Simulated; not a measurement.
InPd (CsCl type, space group No. 221) is relaxed with PBE (plane waves, PAW). What lattice parameters of the conventional cell result?

a = 3.305 Å.

Space group Pm-3m (CsCl type). The cell was relaxed with PBE under the symmetry of its start. No spin polarisation was allowed.

Potentials: the later of the program's two PAW sets.
